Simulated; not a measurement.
According to the unnamed program at the PBE level (PAW), GaMo$_{3}$N in the anti-perovskite structure (Pm-3m) relaxes to a = 4.103 Å. Ga has 12 nearest neighbours from 2.90 Å (cuboctahedral); N has 6 nearest neighbours from 2.05 Å (octahedral). Its formation energy from the elements is -0.16 eV/atom, with no fitted shifts.

Electronic character: metallic (no gap). Gap from PBE with spin–orbit coupling: none (metallic). The magnetic state found is non-magnetic (starting moments vanished).

The bulk modulus is 242 GPa.

The start of the workflow was typed in or built on a structure type; neither database checked (COD, Materials Project) lists it. Its standing as an ambient phase is unchecked. The PBE relaxation kept the symmetry of its start; whether a distortion lowers the energy is not shown. The workflow began spin-polarised and lost its moments. The volume moved by 15 % from the start of the relaxation. The references are the lowest solids computed at this level, not always the standard phases (solids in place of the gases). Scalar-relativistic: spin–orbit coupling is off unless named, which matters more the heavier the elements.

Potentials: the later of the program's two PAW sets.
